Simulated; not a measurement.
Starting cell, ZrSe2 (CdI2 type):

```xyz
3
Lattice="3.7885 0.0000 0.0000 -1.8943 3.2810 0.0000 0.0000 0.0000 6.1821" Properties=species:S:1:pos:R:3 pbc="T T T"
Zr     0.0000     0.0000     0.0000
Se     0.0000     2.1873     1.5685
Se     1.8943     1.0937     4.6136
```

Two-dimensional scan of atom 2 (Se, nearest neighbour Zr at 2.692 Å; its periodic images, 3.8 Å or more away, move with it): u runs along (0.707, 0.707, 0.000), v along (0.000, 0.000, 1.000) (Cartesian). Cell and other atoms are fixed.

Calculation: r2SCAN+rVV10 (plane waves to 500 eV, PAW, scalar-relativistic). k mesh 8×8×5 (Γ-centred), Fermi-Dirac smearing 0.05 eV. E stands for the smeared free energy. Points where atoms come too close for the PAW data are left out (x in tables, blank in figures). As the smearing reaches across the gap at some points, energies and forces of such displacements shift with the k mesh and the smearing. ZrSe2 is run without spin polarisation. ZrSe2 was relaxed with its symmetry unable to fall. The zero of ΔE is the undisplaced structure. Axes are in Å.

**Question.** What ΔE (meV/cell) does the calculation give at all points of the grid u = -0.890, -0.445, 0.000, 0.445, 0.890 by v = -0.890, -0.445, 0.000, 0.445, 0.890?

**Answer.** ΔE (meV/cell), with u across and v down:

```csv
v \ u,-0.890,-0.445,0.000,0.445,0.890
-0.890,x,x,3613,x,x
-0.445,x,x,927,x,x
0.000,1052,317,0,508,x
0.445,1061,824,784,827,1193
0.890,2627,2510,2552,2493,2506
```

(For displaced atoms, the force is minus the slope of the energy, and its curvature is a force constant, which sets phonon frequencies.)
